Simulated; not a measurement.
An input:

Input:
```yaml
crystal:
  lattice:
    - [2.3067368154, -6.7255431234, 0.0]
    - [2.3067368154, 6.7255431234, 0.0]
    - [0.0, 0.0, 6.6487528068]
  atoms:
    - { symbol: La, position: [0.2752737121, 0.7247262879, 0.25] }
    - { symbol: La, position: [0.7247262879, 0.2752737121, 0.75] }
    - { symbol: La, position: [0.5511706156, 0.4488293844, 0.25] }
    - { symbol: La, position: [0.4488293844, 0.5511706156, 0.75] }
    - { symbol: Si, position: [0.0913021256, 0.9086978744, 0.9361608671] }
    - { symbol: Si, position: [0.9086978744, 0.0913021256, 0.0638391329] }
    - { symbol: Si, position: [0.9086978744, 0.0913021256, 0.4361608671] }
    - { symbol: Si, position: [0.0913021256, 0.9086978744, 0.5638391329] }
kpoints:
  mp_grid: { grid: [9, 9, 6] }
hamiltonian:
  xc: r2scan
  pseudopotentials: { kind: paw }
scf:
  occupations: { method: gaussian, width: 0.05 }
relax:
  f_tol: 0.01
  max_steps: 60
  cell: { stress_tol: 0.008 }
output: { eigenvalues: true }
```

Q: How many symmetry operations and irreducible k-points will the run report?

A: 8 operations, 100 of 486 k-points.

Q: With a cutoff of 500 eV, how many plane waves at Γ?

A: 5233.

It took very roughly 8 core-minutes on shared server cores.

Space group Cmcm. The workflow started from a Materials Project entry (that database holds measured and hypothetical structures alike); the Crystallography Open Database copy checked does not list it. COD files the formula under space group No. 62. Its standing as an ambient phase is unchecked. The cell was relaxed with r²SCAN under the symmetry of its start; whether a distortion lowers the energy is not shown. Scalar-relativistic: spin–orbit coupling is off unless named, which matters more the heavier the elements.

Potentials: the later of the program's two PAW sets.

The program is a plane-wave DFT code.
